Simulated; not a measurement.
A starting guess for Sr3Sn2O7:

```xyz
12
Lattice="-2.0280 2.0280 10.5976 2.0280 -2.0280 10.5976 2.0280 2.0280 -10.5976" Properties=species:S:1:pos:R:3 pbc="T T T"
Sr     0.0000     0.0000    10.5976
Sr     0.0000     0.0000     6.6807
Sr     0.0000     0.0000    14.5144
Sn     0.0000     0.0000     2.0729
Sn     0.0000     0.0000    19.1223
O      0.0000     0.0000     0.0000
O      0.0000     2.0280     2.0305
O      2.0280     0.0000     2.0305
O      2.0280     0.0000     8.5671
O      0.0000     2.0280     8.5671
O      0.0000     0.0000     4.1034
O      0.0000     0.0000    17.0918
```

Task: What pressure and largest force component does PBE in a plane-wave PAW code find here?

Result: 2.7 GPa and 1.21 eV/Å.

Task: Cell and atoms are relaxed under the start's symmetry. What changes?

Result: The volume grows by 1.1 % and the energy changes by -14 meV/atom; space group I4/mmm. Structure at the end of this relaxation, on an 8×8×8 k-mesh:
```xyz
12
Lattice="-2.0580 2.0580 10.4034 2.0580 -2.0580 10.4034 2.0580 2.0580 -10.4034" Properties=species:S:1:pos:R:3 pbc="T T T"
Sr     0.0000     0.0000    10.4034
Sr     0.0000     0.0000     6.5392
Sr     0.0000     0.0000    14.2677
Sn     0.0000     0.0000     2.0684
Sn     0.0000     0.0000    18.7384
O      0.0000     0.0000     0.0000
O      0.0000     2.0580     2.0267
O      2.0580     0.0000     2.0267
O      2.0580     0.0000     8.3767
O      0.0000     2.0580     8.3767
O      0.0000     0.0000     4.1321
O      0.0000     0.0000    16.6747
```

A made-up cell: these elements were put on the sites of a structure type; neither database checked (COD, Materials Project) lists it. COD files the formula under space group No. 63. Whether it is the stable phase at ambient conditions was not checked. The cell was relaxed with PBE under the symmetry of its start; whether a distortion lowers the energy is not shown. Scalar-relativistic: spin–orbit coupling is off unless named, which matters more the heavier the elements.

Potentials: the earlier of the program's two PAW sets.
